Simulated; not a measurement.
Relaxed-ion elastic tensor of V$_{3}$Si in space group Fm-3m (No. 225; Si on 4a, V on 4b, V on 8c) in GPa (Voigt order), the unnamed program at the PBEsol level (PAW); density 5.97 g/cm³, 12.58 Å³ per atom.

```
 218   206   206   0.0   0.0   0.0
 206   218   206   0.0   0.0   0.0
 206   206   218   0.0   0.0   0.0
 0.0   0.0   0.0  87.8   0.0   0.0
 0.0   0.0   0.0   0.0  87.8   0.0
 0.0   0.0   0.0   0.0   0.0  87.8
```

Is the crystal mechanically stable?

Yes: the smallest eigenvalue of C is 11.6 GPa.

Work out the Voigt and Reuss bounds. Is their mean of use?

K_V = 210, K_R = 210; G_V = 55.0, G_R = 13.2 GPa. The bounds lie so far apart that a Hill average or a Debye temperature from it would say little.

The cell is a constructed one: a structure type filled with these elements; neither database checked (COD, Materials Project) lists it. COD files the formula under space group No. 223, so this cell is another polymorph or a model. Whether it is the stable phase at ambient conditions was not checked. The cell was relaxed with PBEsol under the symmetry of its start; its stability against distortions is not shown here. Magnetic state: ferromagnetic, the only order run, not a proven ground state. As this level gives no gap, shear constants depend on the k-mesh and smearing (Fermi–Dirac, 0.1 eV here).

Potentials: the earlier of the program's two PAW sets. The files were generated under PBE; for other functionals the program regenerates the frozen cores, and for LDA and PBEsol the local potential too.
